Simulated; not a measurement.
An unnamed-code run. Input:

Unnamed-code input:
```yaml
crystal:
  lattice:
    - [-3.3723391151, 6.2787377797, 2.2299448321]
    - [3.3723391151, -6.2787377797, 2.2299448321]
    - [3.3723391151, 6.2787377797, -2.2299448321]
  atoms:
    - { symbol: Te, position: [0.8636897119, 0.7530084551, 0.6106812567] }
    - { symbol: Te, position: [0.1423271984, 0.2530084551, 0.3893187433] }
    - { symbol: Se, position: [0.3875171631, 0.0098081392, 0.8777090239] }
    - { symbol: Se, position: [0.1320991154, 0.5098081392, 0.1222909761] }
    - { symbol: O, position: [0.1876323973, 0.1403180187, 0.5473143786] }
    - { symbol: O, position: [0.5930036401, 0.6403180187, 0.4526856214] }
    - { symbol: O, position: [0.856353679, 0.0613216264, 0.9216112096] }
    - { symbol: O, position: [0.1397104168, 0.9347424694, 0.0783887904] }
    - { symbol: O, position: [0.856353679, 0.4347424694, 0.2950320526] }
    - { symbol: O, position: [0.1397104168, 0.5613216264, 0.7049679474] }
    - { symbol: O, position: [0.3235861433, 0.0780112912, 0.7455748521] }
    - { symbol: O, position: [0.3324364391, 0.5780112912, 0.2544251479] }
kpoints:
  mp_grid: { grid: [8, 8, 8] }
hamiltonian:
  xc: r2scan
  pseudopotentials: { kind: paw }
scf:
  occupations: { method: gaussian, width: 0.01 }
relax:
  f_tol: 0.01
  max_steps: 60
  cell: { stress_tol: 0.015 }
output: { eigenvalues: true }
```

Output (shortened):

```
Relaxation: its limit of steps is 60 (relax.max_steps)
Pseudopotentials: kind: paw
Pseudopotential: Te, paw, valence charge 16
Pseudopotential: Se, paw, valence charge 16
Pseudopotential: O, paw, valence charge 6
Functional definition: r2SCAN
Crystal: 12 atoms, lattice volume = 188.868 Å³
Basis set: ecut = 500 eV, 4799 PW (Γ), exchange–correlation on 240×240×240 points (64 copies of the dense FFT grid, shifted against one another)
Bands: 68, of which v1, the nominal top of the filled ones, is band 56 counted from 1 (55 counted from 0)
Symmetry: 4 space group operations
Space group: Ima2 (ITA 46), of the structure as read, at distance tolerance 5.7e-5 Å
k-points: 95 of 512 (time reversal used)
PAW frozen core: Te, regenerated for the run's functional
PAW frozen core: Se, regenerated for the run's functional
PAW frozen core: O, regenerated for the run's functional
Initial wavefunctions: pseudopotential atomic-orbital guess
Eigensolver: davidson
Functional: x = r2scan, c = r2scan; τ floored in thin density (d = 2e-4 eV/Å³)
all-band conjugate gradients solve this SCF's bands
SCF 1 converged in 8 iterations: F = -29484.563237 eV  dr2 = 7.91e-8
relax step   1: F+E_penalty+E_count = -29484.56323662 eV  Δ(F+E_penalty+E_count) = +0.000e0 eV  max|allowed force component| = 7.263e-3 eV/Å  Δτ_max = 0.0000 Å  P = +0.003 GPa  Ω = 188.868 Å³  (8 SCF iters, dr2 threshold 1.00e-7 eV, accepted)
density extrapolation: transplant  |δρ|_rms = 6.009e-2 e/Å³  SAD shift = 1.390e-3 e/Å³
Crystal: 12 atoms, lattice volume = 188.906 Å³
Initial density: handed on by an earlier stage of this run
Initial wavefunctions: those handed on with the density
SCF 2 converged in 7 iterations: F = -29484.563231 eV  dr2 = 1.35e-10
relax step   2: F+E_penalty+E_count = -29484.56323143 eV  Δ(F+E_penalty+E_count) = +5.198e-6 eV  max|allowed force component| = 6.538e-3 eV/Å  Δτ_max = 0.0012 Å  P = -0.003 GPa  Ω = 188.906 Å³  energy of the carried Pulay correction = -1.587e-5 eV  (7 SCF …
Crystal: 12 atoms, lattice volume = 188.906 Å³
Initial wavefunctions: pseudopotential atomic-orbital guess (no wavefunctions were taken with the density)
SCF 3 converged in 6 iterations: F = -29484.563246 eV  dr2 = 1.59e-12
relax step   3: F+E_penalty+E_count = -29484.56324559 eV  Δ(F+E_penalty+E_count) = -1.417e-5 eV  max|allowed force component| = 6.542e-3 eV/Å  Δτ_max = 0.0000 Å  P = -0.003 GPa  Ω = 188.906 Å³  stress off target by 1.48e-2 GPa  SCF on the basis re-selected at …
SCF converged after 6 iterations
Stability not checked: this state was not tested for a lower state beside it, because too few of the mixer's solves of this state at the end of the SCF gave a …
Free energy (F): -29484.563246 eV
Harris-Foulkes:  -29484.563246 eV  (|F-HF|=7.28e-12)
Internal energy: -29484.563246 eV  (E = F + TS)
E sigma→0 (E₀):  -29484.563246 eV
Fermi energy:    7.364325 eV
--- Per-component energies (eV) ---
  E_band       = -1714.164106
  E_kinetic    = 2002.604677
  E_local      = -11909.887649  (includes V_loc(G=0)·N_el)
  E_nonlocal   = -1415.644969
  E_hartree    = 5743.295162
  E_xc         = -1006.960592
  E_vxc        = -1275.206963  (∫ρ·V_xc dr)
  E_paw        = -14514.134407  (= ΣΔE_a)
  E_vpaw       = -683.545371  (= ΣTr[D̂ρ^β])
  E_aug_tail   = 0.007541  (compensation charges beyond the density's cutoff)
  E_vtau       = 80.918284  (kinetic-family band-sum trace: ∫τ·v_τ [+ j·A + Jᵃ·Aᵃ] dr)
  E_ewald      = -8380.627653
  E_core_change = -3.215357  (= ΣΔE_core)
  E_smearing   =  0.000000  (= −TS)
  E_closure    =  0.000000  (closes the sum)
  Σ components = -29484.563246   (vs F -29484.563246, Δ=0.00e0)
--- Forces (eV/Å), atoms counted from 1 ---
  atom   1  Te     0.00000000    -0.00654209     0.00167245
  atom   2  Te     0.00000000     0.00654209     0.00167245
  atom   3  Se     0.00000000    -0.00068353     0.00269565
  atom   4  Se     0.00000000     0.00068353     0.00269565
  atom   5  O      0.00000000     0.00396353    -0.00365163
  atom   6  O      0.00000000    -0.00396353    -0.00365163
  atom   7  O     -0.00290371    -0.00022483    -0.00118862
  atom   8  O      0.00290371     0.00022483    -0.00118862
  atom   9  O      0.00290371    -0.00022483    -0.00118862
  atom  10  O     -0.00290371     0.00022483    -0.00118862
  atom  11  O      0.00000000    -0.00134091     0.00166231
  atom  12  O      0.00000000     0.00134091     0.00166231
  max |Σ_I F_I| component: 3.10e-6 eV/Å
--- Stress (GPa, compression-positive) ---
       -0.000903       0.000000       0.000000
        0.000000      -0.014799       0.000000
        0.000000       0.000000       0.005324
  P = ⅓ Tr σ = -0.0035 GPa (-0.035 kbar)
  The stress holds the Pulay correction. Without it, at fixed plane waves, as pw.x and ABINIT print it: P = -0.0677 GPa
  The stress includes an estimate of the error left by incomplete SCF convergence (largest component 0.0000 GPa).
--- Band table (eV; the first three rows and the last of 95) ---
  k-point 0: bands = ["-44.7308", "-44.7308", "-44.7255", "-44.7255", "-44.5948", "-44.5947", "-44.5838", "-44.5838", "-44.5271", "-44.5269", "-33.0562", "-33.0507", "-33.0332", "-33.0329", "-32.9138", "-32.8919", "-32.8814", "-32.8805", "-32.8609", …
  k-point 1: bands = ["-44.7308", "-44.7308", "-44.7255", "-44.7255", "-44.5948", "-44.5947", "-44.5838", "-44.5838", "-44.5271", "-44.5269", "-33.0562", "-33.0507", "-33.0332", "-33.0329", "-32.9138", "-32.8919", "-32.8814", "-32.8805", "-32.8609", …
  k-point 2: bands = ["-44.7308", "-44.7308", "-44.7255", "-44.7255", "-44.5948", "-44.5947", "-44.5838", "-44.5838", "-44.5271", "-44.5269", "-33.0562", "-33.0507", "-33.0332", "-33.0329", "-32.9138", "-32.8919", "-32.8814", "-32.8805", "-32.8609", …
  k-point 94: bands = ["-44.7308", "-44.7308", "-44.7255", "-44.7255", "-44.5948", "-44.5947", "-44.5838", "-44.5838", "-44.5271", "-44.5269", "-33.0563", "-33.0506", "-33.0333", "-33.0328", "-32.9139", "-32.8919", "-32.8815", "-32.8805", "-32.8609", …
  band table: 68 of 68 bands, residual norms ≤ 1.0e-3 eV
--- Relaxed structure (2 steps of the walk, 2 accepted, 1 SCFs on fresh bases) ---
  F+E_penalty+E_count = -29484.56324559 eV   max|allowed force component| = 6.542e-3 eV/Å   (the final SCF, on the basis selected at the relaxed cell)
to start a new deck from the relaxed geometry:
  cell:  # Å, volume = 188.9056 Å³
    - [-3.3720896112605168, 6.279804429387238, 2.2301781159759795]
    - [3.3720896112605168, -6.279804429387238, 2.2301781159759795]
    - [3.3720896112605168, 6.279804429387238, -2.2301781159759795]
  atoms:
    - { symbol: Te, position: [0.8637227117801154, 0.7530252344663751, 0.6106974773137402] }
    - { symbol: Te, position: [0.14232775715263485, 0.25302523446637515, 0.38930252268625976] }
    - { symbol: Se, position: [0.38756309955553814, 0.00985491554583276, 0.8777081840097056] }
    - { symbol: Se, position: [0.13214673153612735, 0.5098549155458327, 0.12229181599029457] }
    - { symbol: O, position: [0.1873885935294029, 0.14014655731524994, 0.5472420362141528] }
    - { symbol: O, position: [0.5929045211010974, 0.6401465573152502, 0.4527579637858472] }
    - { symbol: O, position: [0.8564134737086031, 0.061361263659644755, 0.9215901324489362] }
    - { symbol: O, position: [0.13977113121070872, 0.9348233412596669, 0.07840986755106388] }
    - { symbol: O, position: [0.8564134737086032, 0.43482334125966704, 0.2950522100489582] }
    - { symbol: O, position: [0.13977113121070875, 0.5613612636596449, 0.7049477899510419] }
    - { symbol: O, position: [0.3235875842278939, 0.07799868780323072, 0.7455888964246631] }
    - { symbol: O, position: [0.33240979137856796, 0.5779986878032309, 0.254411103575337] }
```

Cost: around 10 core-minutes (rough) on shared cores.

The workflow started from a Materials Project entry (that database holds measured and hypothetical structures alike); the Crystallography Open Database copy checked does not list it. COD files the formula under space group No. 1. Whether it is the stable phase at ambient conditions was not checked. The cell was relaxed with r²SCAN under the symmetry of its start; whether a distortion lowers the energy is not shown. Spin–orbit coupling is left out wherever it is not named.

Potentials: the later of the program's two PAW sets.

The unnamed code is a plane-wave DFT program.
